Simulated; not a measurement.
HfS2:
```xyz
3
Lattice="3.6515 0.0000 0.0000 -1.8257 3.1623 0.0000 0.0000 0.0000 32.0000" Properties=species:S:1:pos:R:3 pbc="T T F"
Hf     0.0000     0.0000    16.0000
S      0.0000     2.1082    14.5535
S      1.8257     1.0541    17.4465
```
Free-standing layer in the xy plane with vacuum along z and no interaction between images.

Relaxed with PBE. Independent particles, no excitons; A = (ω/c) L ε₂ for a thin sheet at normal incidence, 0.1 eV broadening.

Question: Tabulate the absorbance from DFT-PBE with PAW potentials.

Answer: 

```
E (eV)  A xx (%)
------  --------
0.2          0.0
0.4          0.0
0.6          0.0
0.8          0.0
1.0          0.0
1.2          0.0
1.4          0.0
1.6          0.0
1.8          0.0
2.0          0.6
2.2          5.1
2.4         17.0
2.6         25.9
2.8         13.4
3.0          8.9
3.2          6.1
3.4          4.4
3.6          3.4
3.8          3.0
4.0          3.2
4.2          3.6
4.4          4.6
4.6          7.7
4.8          3.9
5.0          5.7
5.2         12.1
5.4         23.0
5.6         16.4
5.8         15.7
6.0         17.7
6.2         18.9
6.4         22.5
6.6         14.7
6.8         15.7
7.0         17.7
7.2         16.0
7.4         13.0
7.6         10.6
7.8         10.4
8.0         12.2
```

Space group P-3m1 (1T). A layer that has been made, often on a substrate. The cell was relaxed with PBE under the symmetry of its start; whether a distortion lowers the energy is not shown. The run is not spin-polarised. Spin–orbit coupling is left out wherever it is not named.

Potentials: the later of the program's two PAW sets.
